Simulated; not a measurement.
Starting cell, Mg2Si (antifluorite type, space group Fm-3m):

```xyz
3
Lattice="0.0000 3.1630 3.1630 3.1630 0.0000 3.1630 3.1630 3.1630 0.0000" Properties=species:S:1:pos:R:3 pbc="T T T"
Si     0.0000     0.0000     0.0000
Mg     1.5815     1.5815     1.5815
Mg     4.7445     4.7445     4.7445
```

In this cell atom 2 (Mg, nearest neighbour Si at 2.739 Å; its periodic images, 4.5 Å or more away, move with it) is moved by s towards the nearest neighbour, unit vector (-0.577, -0.577, -0.577); all other atoms and the cell stay fixed.

Method: PBEsol (plane waves to 420 eV, PAW, scalar-relativistic). k mesh 7×7×7 (Γ-centred), Fermi-Dirac smearing 0.05 eV. The energy includes the smearing's −TS. As the smearing reaches across the gap at some points, energies and forces of such displacements shift with the k mesh and the smearing. Mg2Si was relaxed with its symmetry unable to fall. ΔE is measured from the undisplaced structure. The last digit holds for this mesh only.

```json
[
 {"s (Å)": "-0.820", "ΔE (meV/cell)": "779.3"},
 {"s (Å)": "-0.656", "ΔE (meV/cell)": "566.6"},
 {"s (Å)": "-0.492", "ΔE (meV/cell)": "361.0"},
 {"s (Å)": "-0.328", "ΔE (meV/cell)": "181.3"},
 {"s (Å)": "-0.164", "ΔE (meV/cell)": "51.1"},
 {"s (Å)": "0.000", "ΔE (meV/cell)": "0.0"},
 {"s (Å)": "0.164", "ΔE (meV/cell)": "65.1"},
 {"s (Å)": "0.328", "ΔE (meV/cell)": "296.7"},
 {"s (Å)": "0.492", "ΔE (meV/cell)": "771.2"},
 {"s (Å)": "0.656", "ΔE (meV/cell)": "1612.4"},
 {"s (Å)": "0.820", "ΔE (meV/cell)": "3016.7"}
]
```

Task: What force constant k = d²E/ds² at s = 0 does the table give?

Result: 4.3 eV/Å². It is the second difference of the nearest points, corrected with the next pair.

Task: With k = 4.27 eV/Å² from the forces, is the well harmonic out to s = 0.820 Å?

Result: ½ks² = 1436 meV/cell against the computed 3017 meV/cell, so the well is stiffer than harmonic there.

(A displaced cell: forces are minus the slopes of the energy, force constants its curvatures, and phonons follow from these.)
